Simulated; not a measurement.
TiCo:
```
CELL_PARAMETERS angstrom
      2.98560     0.00000     0.00000
      0.00000     2.98560     0.00000
      0.00000     0.00000     2.98560
ATOMIC_POSITIONS crystal
  Ti 0.00000 0.00000 0.00000
  Co 0.50000 0.50000 0.50000
```
The run started spin-polarised and ended ferromagnetic.

Relaxed with PBE. Special points in fractions of this cell's reciprocal vectors: Γ (0.000, 0.000, 0.000); X (0.000, 0.500, 0.000); M (0.500, 0.500, 0.000); R (0.500, 0.500, 0.500).

### Question
List the band energies nearest the Fermi level at these points for the unnamed program at the PBE level (PAW).

### Answer
In eV from the Fermi level; about four levels below and three above (degenerate sets whole), none deeper than 8.9 eV; points with the same levels are listed once.

| k | below | above |
|---|---|---|
| Γ ↑ | -4.21 -4.21 -1.88 -1.88 -1.88 | 0.49 0.49 2.70 2.70 2.70 |
| X ↑ | -2.00 -2.00 -1.53 -0.68 -0.64 | 0.68 0.68 2.26 |
| M ↑ | -2.74 -2.74 -1.53 -0.80 | 0.60 0.60 1.13 |
| R ↑ | -2.09 -2.09 -2.09 -1.51 -1.51 | 3.23 3.23 6.83 |
| Γ ↓ | -3.51 -3.51 -1.31 -1.31 -1.31 | 1.07 1.07 2.80 2.80 2.80 |
| X ↓ | -1.38 -1.38 -0.87 -0.80 | 0.64 0.68 0.68 |
| M ↓ | -4.24 -3.69 -2.29 -2.29 | 0.06 0.34 0.56 0.56 |
| R ↓ | -2.31 -2.31 -2.31 -2.10 -2.10 -2.10 | 0.09 0.09 3.16 3.16 |

Space group Pm-3m (CsCl type). Symmetry was held in the PBE relaxation. Spin order of the final state: ferromagnetic, chosen from 3 collinear starts compared on coarse meshes (ties went to the first, and starts can fall back to one state), not a proven ground state.

Potentials: the later of the program's two PAW sets.
